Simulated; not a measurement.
Zn, first-principles data

Zn:
Space group C2/m (No. 12); a = 4.6450 Å, b = 2.6393 Å, c = 7.0717 Å, α = γ = 90.00°, β = 103.75°

```
atom  site  symmetry       x       y       z
----  ----  --------  ------  ------  ------
Zn      2a       2/m  0.0000  0.0000  0.0000
Zn      4i         m  0.2261  0.0000  0.6656
```
(The calculation used a cell of 3 atoms; values per cell refer to that cell.)

Space group C2/m (No. 12); conventional cell a = 4.6450 Å, b = 2.6393 Å, c = 7.0717 Å, α = γ = 90.00°, β = 103.75°.

Method: r²SCAN+D4 (plane waves, PAW). The cell and atoms are relaxed at this level. Other levels are named where they apply.

**Cell and energy**

- Volume per atom: 14.04 Å³
- Density: 7.74 g/cm³

**Electronic structure**

- Electronic character = metallic (no gap)
- Density of states at the Fermi level = 0.23 states/eV per atom (mean over ±0.08 eV)

The workflow started from a Materials Project entry (that database holds measured and hypothetical structures alike); the Crystallography Open Database copy checked does not list it. It is not the phase usual at ambient conditions (space group No. 194). The cell lies within 0.15 Å of space group R-3m, so the lower symmetry may be a remainder of the relaxation. Symmetry was held in the r²SCAN+D4 relaxation; whether a distortion lowers the energy is not shown. The pairwise dispersion correction was not fitted to metals. Axis ratios of metals converge slowly with the k-mesh, so a and c are less sure than the volume.

Potentials: the later of the program's two PAW sets.
